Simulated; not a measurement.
Input:

Input:
```yaml
crystal:
  lattice:
    - [1.8307492243, 1.0569835575, 5.9444628413]
    - [-1.8307492243, 1.0569835575, 5.9444628413]
    - [0.0, -2.1139671149, 5.9444628413]
  atoms:
    - { symbol: Mn, position: [0.0, 0.0, 0.0], spin: 4.53 }
    - { symbol: S, position: [0.75, 0.75, 0.75], spin: 0.0 }
    - { symbol: Mn, position: [0.5, 0.5, 0.5], spin: -4.53 }
    - { symbol: S, position: [0.25, 0.25, 0.25], spin: 0.0 }
kpoints:
  mp_grid: { grid: [8, 8, 8] }
hamiltonian:
  xc: r2scan
  pseudopotentials: { kind: paw }
magnetization: { spin_polarized: true }
scf:
  occupations: { method: gaussian, width: 0.02 }
output:
  optics: { e_range: [0.0, 15.0], de: 0.05, sigma: 0.1, bands: { spectra_wanted_up_to: 12 eV } }
```

Output (shortened):

```
output.optics: the spectra are integrated over the Brillouin zone by k·p interpolation around the k-points, where levels, occupations, output.optics.sigma and …
Pseudopotential: Mn, paw, valence charge 15
Pseudopotential: S, paw, valence charge 6
Functional definition: r2SCAN
Crystal: 4 atoms, lattice volume = 69.018 Å³
Basis set: ecut = 500 eV, 1767 PW (Γ), exchange–correlation on 192×192×192 points (64 copies of the dense FFT grid, shifted against one another)
Bands: 31, of which v1, the nominal top of the filled ones, is band 21 counted from 1 (20 counted from 0)
Symmetry: 12 space group operations
Space group: R-3m (ITA 166), of the structure as read, at distance tolerance 4.1e-5 Å
k-points: 65 of 512
Starting moments: Σ|m| = 9.06 μB on 2 of 4 sites
Starting magnetic order: antiferromagnet; a translation exchanges its spin sublattices: spin-degenerate at every k-point
spin-down is spin-up translated by (0.5, 0.5, 0.5) …
SCF iter   1: F=—  HF=-9623.359329 eV  |F-HF|=—  |Δ(HF+E_count)|=         —  Δρ=5.09e-2 (↑5.09e-2 ↓5.09e-2)  dr2=3.63e0  dr2_τ=1.11e-2  dr2_m=5.54e-1  M=0.000 μB ∫|m|=9.143 μB  β_m=0.30  ethr=3.10e-3  ⟨swp⟩=4.3  Hψ=7630  notcnv=0
Mixer restart at iter 1: flushing history
preconditioner: auto → Resta (q_TF=auto, 2.512 Å⁻¹)
spin=Collinear: Resta preconditioning applied to the charge; magnetization (m = ρ↑ − ρ↓) channel mixes plain (no charge-response kernel on spin).
SCF iter   2: F=—  HF=-9623.559376 eV  |F-HF|=—  |Δ(HF+E_count)|=   2.00e-1  Δρ=2.69e-2 (↑2.69e-2 ↓2.69e-2)  dr2=1.04e0  dr2_τ=1.81e-2  dr2_m=1.75e-1  M=0.000 μB ∫|m|=9.170 μB  β_m=0.30  ethr=3.10e-3  ⟨swp⟩=2.7  Hψ=3864  notcnv=0  defer=273  κ⁻¹=1.0e0(r=1)
SCF iter   3: F=—  HF=-9623.897566 eV  |F-HF|=—  |Δ(HF+E_count)|=   3.38e-1  Δρ=7.69e-3 (↑7.69e-3 ↓7.69e-3)  dr2=1.02e-1  dr2_τ=1.86e-3  dr2_m=6.58e-3  M=0.000 μB ∫|m|=9.169 μB  β_m=0.30  ethr=2.47e-3  ⟨swp⟩=3.4  Hψ=3626  notcnv=0  defer=273  κ⁻¹=1.5e-2(r=2)
SCF iter   4: F=—  HF=-9623.926475 eV  |F-HF|=—  |Δ(HF+E_count)|=         —  Δρ=4.19e-3 (↑4.19e-3 ↓4.19e-3)  dr2=3.35e-2  dr2_τ=4.58e-4  dr2_m=7.40e-4  M=0.000 μB ∫|m|=9.180 μB  β_m=0.30  ethr=2.42e-4  ⟨swp⟩=3.3  Hψ=3654  notcnv=0  defer=238
Mixer restart at iter 4: flushing history
SCF iter   5: F=—  HF=-9623.928752 eV  |F-HF|=—  |Δ(HF+E_count)|=   2.28e-3  Δρ=3.21e-3 (↑3.21e-3 ↓3.21e-3)  dr2=2.16e-2  dr2_τ=2.52e-4  dr2_m=4.43e-4  M=0.000 μB ∫|m|=9.183 μB  β_m=0.30  ethr=7.98e-5  ⟨swp⟩=2.0  Hψ=2427  notcnv=0  defer=238  κ⁻¹=1.0e0(r=1)
SCF iter   6: F=—  HF=-9623.936909 eV  |F-HF|=—  |Δ(HF+E_count)|=   8.16e-3  Δρ=5.75e-4 (↑5.75e-4 ↓5.75e-4)  dr2=6.57e-4  dr2_τ=1.85e-5  dr2_m=2.49e-5  M=0.000 μB ∫|m|=9.189 μB  β_m=0.30  ethr=5.14e-5  ⟨swp⟩=2.5  Hψ=3244  notcnv=0  defer=238  κ⁻¹=9.5e-3(r=2)
SCF iter   7: F=—  HF=-9623.936636 eV  |F-HF|=—  |Δ(HF+E_count)|=   2.72e-4  Δρ=5.14e-4 (↑5.14e-4 ↓5.14e-4)  dr2=2.73e-4  dr2_τ=1.05e-5  dr2_m=4.91e-5  M=0.000 μB ∫|m|=9.189 μB  β_m=0.30  ethr=1.56e-6  ⟨swp⟩=2.0  Hψ=3725  notcnv=0  defer=238  κ⁻¹=5.6e-4(r=3)
SCF iter   8: F=—  HF=-9623.936682 eV  |F-HF|=—  |Δ(HF+E_count)|=   4.53e-5  Δρ=2.64e-4 (↑2.64e-4 ↓2.64e-4)  dr2=9.05e-5  dr2_τ=3.77e-6  dr2_m=7.84e-6  M=0.000 μB ∫|m|=9.189 μB  β_m=0.30  ethr=6.51e-7  ⟨swp⟩=2.0  Hψ=3080  notcnv=0  defer=238  κ⁻¹=3.8e-4(r=4)
SCF iter  17: F=-9623.936761 eV  HF=-9623.936761 eV  |F-HF|=7.28e-12  |Δ(HF+E_count)|=  3.64e-12  Δρ=2.42e-8 (↑2.42e-8 ↓2.42e-8)  dr2=4.94e-13  dr2_τ=9.05e-15  dr2_m=1.87e-13  M=0.000 μB ∫|m|=9.188 μB  ethr=1.00e-12  ⟨swp⟩=7.0  Hψ=7797  notcnv=0
SCF 1 converged in 17 iterations: F = -9623.936761 eV  dr2 = 4.94e-13
NSCF: frozen V_eff on 65 k-points
spin-down is spin-up translated by (0.5, 0.5, 0.5) …
Optics k sum: 0 of 65 k-points
Optics k sum: 4 of 65 k-points
Optics k sum: 7 of 65 k-points
Optics k sum: 10 of 65 k-points
Optics k sum: 13 of 65 k-points
Optics k sum: 17 of 65 k-points
Optics k sum: 20 of 65 k-points
Optics k sum: 23 of 65 k-points
Optics k sum: 26 of 65 k-points
Optics k sum: 30 of 65 k-points
Optics k sum: 33 of 65 k-points
Optics k sum: 36 of 65 k-points
Optics k sum: 39 of 65 k-points
Optics k sum: 43 of 65 k-points
Optics k sum: 46 of 65 k-points
Optics k sum: 49 of 65 k-points
Optics k sum: 52 of 65 k-points
Optics k sum: 56 of 65 k-points
Optics k sum: 59 of 65 k-points
Optics k sum: 62 of 65 k-points
Optics k sum: 65 of 65 k-points
Optics k sum: 0 of 65 k-points
Optics k sum: 4 of 65 k-points
Optics k sum: 7 of 65 k-points
Optics k sum: 10 of 65 k-points
Optics k sum: 13 of 65 k-points
Optics k sum: 17 of 65 k-points
Optics k sum: 20 of 65 k-points
Optics k sum: 23 of 65 k-points
Optics k sum: 26 of 65 k-points
Optics k sum: 30 of 65 k-points
Optics k sum: 33 of 65 k-points
Optics k sum: 36 of 65 k-points
Optics k sum: 39 of 65 k-points
Optics k sum: 43 of 65 k-points
Optics k sum: 46 of 65 k-points
Optics k sum: 49 of 65 k-points
Optics k sum: 52 of 65 k-points
Optics k sum: 56 of 65 k-points
Optics k sum: 59 of 65 k-points
Optics k sum: 62 of 65 k-points
Optics k sum: 65 of 65 k-points
output.optics treated this state as an insulator …
output.optics: what the bands over the 43 summed would add to eps1, eps2 and the energy-loss function is held between a lower and an upper bound (9 Lanczos …
Stability not checked (another_mixer)
SCF converged after 17 iterations
Magnetization: 0.0000 μB (21.0000 up, 21.0000 down)
Absolute magnetization: 9.1901 μB (∫|ρ↑−ρ↓|, with the PAW one-centre terms)
Spin contamination: 4.8208 ħ² per cell (⟨S²⟩ above its minimum at these occupations)
Per-site moments (μB) at R_I (Å): [(4.303674031256774, 1.0659272070529775), (1.5663989273901335e-16, 1.0659272070529775), (-4.303674031256775, 1.0659272070529777), (-2.199567143954399e-16, 1.0659272070529777)]
Free energy (F): -9623.936761 eV
Harris-Foulkes:  -9623.936761 eV  (|F-HF|=7.28e-12)
Internal energy: -9623.936761 eV  (E = F + TS)
E sigma→0 (E₀):  -9623.936761 eV
Fermi energy:    10.809055 eV
--- Per-component energies (eV) ---
  E_band       = -623.026917
  E_kinetic    = 814.054135
  E_local      = -4873.554390  (includes V_loc(G=0)·N_el)
  E_nonlocal   = 568.085373
  E_hartree    = 2004.817317
  E_xc         = -398.400583
  E_vxc        = -504.173742  (∫ρ·V_xc dr)
  E_paw        = -3857.446228  (= ΣΔE_a)
  E_vpaw       = -667.043602  (= ΣTr[D̂ρ^β])
  E_aug_tail   = -0.000007  (compensation charges beyond the density's cutoff)
  E_vtau       = 29.970656  (kinetic-family band-sum trace: ∫τ·v_τ [+ j·A + Jᵃ·Aᵃ] dr)
  E_ewald      = -3880.706758
  E_core_change = -0.785620  (= ΣΔE_core)
  E_smearing   =  0.000000  (= −TS)
  E_closure    = 0.000000  (closes the sum)
  Σ components = -9623.936761   (vs F -9623.936761, Δ=0.00e0)
  [band-id]    e_kinetic+e_local+e_nonlocal+2·e_hartree+e_vxc+e_vpaw+e_augmentation_tail+e_vtau = -623.026943   (vs E_band -623.026917, Δ=-2.51e-5)
--- Band table (eV; the first three rows and the last of 130) ---
  k-point 0 ↑: bands = ["-74.8948", "-68.7320", "-42.3915", "-42.3837", "-42.3837", "-36.2528", "-36.2528", "-36.2459", "-4.5979", "-3.1583", "3.5124", "5.7241", "5.7241", "6.9733", "6.9733", "7.2161", "8.7068", "8.7068", "8.7664", "8.8337", "8.8337", …
  k-point 1 ↑: bands = ["-74.8948", "-68.7319", "-42.3913", "-42.3846", "-42.3840", "-36.2543", "-36.2532", "-36.2457", "-4.4475", "-3.1223", "3.7271", "5.6144", "5.7589", "6.7482", "6.8812", "7.1691", "7.7057", "8.2910", "8.4549", "8.9767", "9.3958", …
  k-point 2 ↑: bands = ["-74.8946", "-68.7317", "-42.3910", "-42.3869", "-42.3845", "-36.2578", "-36.2541", "-36.2451", "-4.0413", "-3.0352", "4.2737", "5.3349", "5.6659", "5.8110", "6.7522", "6.8871", "7.1519", "7.8349", "8.0372", "9.1171", "9.2814", …
  k-point 64 ↓: bands = ["-74.8948", "-68.7320", "-42.3915", "-42.3837", "-42.3837", "-36.2528", "-36.2528", "-36.2459", "-3.9927", "-3.9688", "5.2194", "5.8897", "5.8897", "5.9038", "6.9874", "6.9874", "7.6460", "7.6480", "7.6480", "9.9568", "9.9568", …
```

Cost: about 7 core-minutes (a rough figure) on shared cores.

The cell lies within 0.08 Å of space group Fm-3m (rock salt), so the lower symmetry may be a remainder of the relaxation or due to the spin order. Symmetry was held in the r²SCAN relaxation, as lowered by the spin order. The final state is antiferromagnetic, chosen from 3 collinear starts compared on coarse meshes (ties went to the first, and starts can fall back to one state), not a proven ground state. Other orbital occupations within this spin state were not tried. No Hubbard U is applied. Point labels and valley counts follow the cell and symmetry of the run, lower than the named group.

Potentials: the later of the program's two PAW sets.

The program is a plane-wave DFT code.
